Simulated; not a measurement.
## RuRh: what symmetry allows forces and stress to be

```
Ru Rh
1.0
     2.70942    0.00000    0.00000
    -1.35471    2.34642    0.00000
     0.00000    0.00000    4.29837
Ru Rh
1 1
Direct
  0.00000 0.00000 0.50000
  0.68584 0.37169 0.00000
```

The calculation used DFT PBEsol, scalar-relativistic, plane waves, PAW.

Plane waves to 420 eV, a k mesh through Γ of 15×15×8 on the computed 2-atom cell and Gaussian smearing (0.10 eV); no spin polarisation.

This distorted cell has space group Amm2, with 4 operations.

Task: Without a calculation: in which directions can each atom feel a force?

Result: A force must be left unchanged by every operation that keeps its atom in place, so it lies in the space that those operations leave fixed. Atoms that the group maps onto each other feel forces of one size.
```
atom site symmetry operations at the site equivalent to atom allowed force (Cartesian)
 Ru1            mm2                       4                   1   along (0.00, 1.00, 0.00)
 Rh2            mm2                       4                   2   along (0.00, 1.00, 0.00)
```

That leaves 2 independent force components of 6, tied by 1 condition that the forces sum to zero, so 1 remains. A relaxation in this cell that keeps the symmetry moves the atoms in these directions alone.

Task: And the stress tensor?

Result: It must be invariant under the point group, which leaves 3 independent components: yz, xz, xy vanish.

Task: Do the computed values obey this?

Result: Yes. Forces (eV/Å):
```
Ru1  0.000  0.474  0.000
Rh2  0.000 -0.474  0.000
```

Stress (GPa, compression positive, xx yy zz yz xz xy): -7.07 -5.09 -3.74 0.00 0.00 0.00. The program imposes the same operations on density, forces and stress, so this confirms the analysis and is no independent test of the calculation.

Timing: the PBEsol single point behind this (2 atoms in its input) took 29 s (wall time) on one thread (processor not recorded). Launch command: `dft run input.yaml --threads 1 --pin off --max-ram 1331MiB --backend cpu --events-out ev --progress --plain --runs-dir out`. The program was a development build.
